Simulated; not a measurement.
A plane-wave DFT run (scalar-relativistic PAW potentials unless the input names others): input and command.

```yaml
crystal:
  lattice:
    - [1.6591416286, -2.3528176533, 0.0]
    - [1.6591416286, 2.3528176533, 0.0]
    - [0.0, 0.0, 9.008145477]
  atoms:
    - { symbol: Ta, position: [0.5, 0.5, 0.7635524487] }
    - { symbol: Ta, position: [0.0, 0.0, 0.5] }
    - { symbol: Ta, position: [0.5, 0.5, 0.2364475513] }
    - { symbol: Ru, position: [0.0, 0.0, 0.0] }
basis:
  ecutwfc: 420
kpoints:
  mp_grid: { grid: [18, 18, 6] }
hamiltonian:
  xc: pbesol
  pseudopotentials: { kind: nc }
scf:
  occupations: { method: gaussian, width: 0.15 }
  max_iter: 75
output:
  forces: true
  eigenvalues: true
  stress: true
magnetization:
  spin_polarized: true
  spin_orbit: true
```

```bash
dft run input.yaml --threads 2 --pin off --max-ram 5120MiB --backend cpu --events-out ev --progress --plain --runs-dir out
```

**Question.** What will the program do with this input?

**Answer.** The program refuses it, because of spin-orbit coupling on scalar files and without noncollinear: true (magnetization: not typed → {"spin_polarized": true, "spin_orbit": true}; hamiltonian.pseudopotentials: not typed → {"kind": "nc"}). Without those keys it is accepted.

Abridged log:
```
Error: 2 input errors — fix all and re-run
  1. inconsistent input (magnetization.spin_orbit, magnetization.noncollinear): true requires noncollinear: true — spin–orbit coupling acts on 2-spinor wavefunctions; set both flags
  2. inconsistent input (magnetization.spin_orbit, hamiltonian.pseudopotentials.kind): true requires a fully-relativistic hamiltonian.pseudopotentials.kind (nc_fr or paw_fr), or kind: all_electron without datasets and paw, which then solves Dirac's equation on LAPW. paw_fr resolves this project's PAW files (source: dft) by j as it reads them
```